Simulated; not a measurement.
A starting guess for MoIr₃:

```xyz
4
Lattice="3.7795 0.0000 0.0000 0.0000 3.7795 0.0000 0.0000 0.0000 3.7795" Properties=species:S:1:pos:R:3 pbc="T T T"
Ir     0.0000     1.8898     1.8898
Ir     1.8898     1.8898     0.0000
Ir     1.8898     0.0000     1.8898
Mo     0.0000     0.0000     0.0000
```

Question: What pressure does PBEsol (plane waves, PAW) find here?

Answer: 22.3 GPa.

Question: Cell and atoms are relaxed under the start's symmetry. What changes?

Answer: The volume grows by 5.5 % and the energy changes by -49 meV/atom; space group Pm-3m. Structure at the end of this first relaxation, on a coarse k-mesh:
```xyz
4
Lattice="3.8474 0.0000 0.0000 0.0000 3.8474 0.0000 0.0000 0.0000 3.8474" Properties=species:S:1:pos:R:3 pbc="T T T"
Ir     0.0000     1.9237     1.9237
Ir     1.9237     1.9237     0.0000
Ir     1.9237     0.0000     1.9237
Mo     0.0000     0.0000     0.0000
```

A made-up cell: these elements were put on the sites of a structure type; neither database checked (COD, Materials Project) lists it. COD files the formula under space group No. 194. Whether it is the stable phase at ambient conditions was not checked. Symmetry was held in the PBEsol relaxation; whether a distortion lowers the energy is not shown. The run is not spin-polarised. Spin–orbit coupling is left out wherever it is not named.

Potentials: the earlier of the program's two PAW sets. The files were generated under PBE; for other functionals the program regenerates the frozen cores, and for LDA and PBEsol the local potential too.
